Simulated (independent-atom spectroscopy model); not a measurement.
Calculated thin-foil intensities (RBEB ionisation, xraylib yields and rates) for an ideal detector. Only a fixed set of main lines is modelled (Kα, Kβ; from Sc Lℓ, Lη, Lα, Lβ1-4,6,15, Lγ1-3; from Gd Mα and Mβ, which are rough), and Siegbahn partners within 80 eV are merged at their weighted mean. Lines under 0.5 % are left out. Conditions: 200 keV beam, spectrum up to 20 keV.

Q: Every element of the compound shows at least one peak. Which elements are present, and in what ratio?

```tsv
energy (keV)	relative intensity
0.525	55.0
3.188	1.4
3.604	38.0
3.844	16.6
3.915	6.4
4.101	4.8
4.121	3.9
4.349	2.1
4.529	1.2
4.600	1.3
4.649	100.0
5.042	44.3
5.062	6.8
5.143	10.4
5.212	0.89
5.384	16.3
5.792	7.4
6.069	4.0
```

In this model the signal per atom, relative to the largest, is 0.482 for the peak at 0.525, 1.00 for the peak at 3.604, 0.876 for the peak at 4.649.

A: La₃SbO₃. Assignments: 0.525 O Kα1,2, 3.188 Sb Lℓ, 3.604 Sb Lα1,2, 3.844 Sb Lβ1, 3.915 Sb Lβ3,4, 4.101 Sb Lβ2,15, 4.121 La Lℓ, 4.349 Sb Lγ1, 4.529 La Lη, 4.600 Sb Lγ2,3, 4.649 La Lα1,2, 5.042 La Lβ1, 5.062 La Lβ4, 5.143 La Lβ3, 5.212 La Lβ6, 5.384 La Lβ2,15, 5.792 La Lγ1, 6.069 La Lγ2,3. Intensity over signal per atom gives O 55.0/0.482 ≈ 110, Sb 38.0/1.00 ≈ 38, La 100.0/0.876 ≈ 110, in the ratio 3 : 1 : 3.
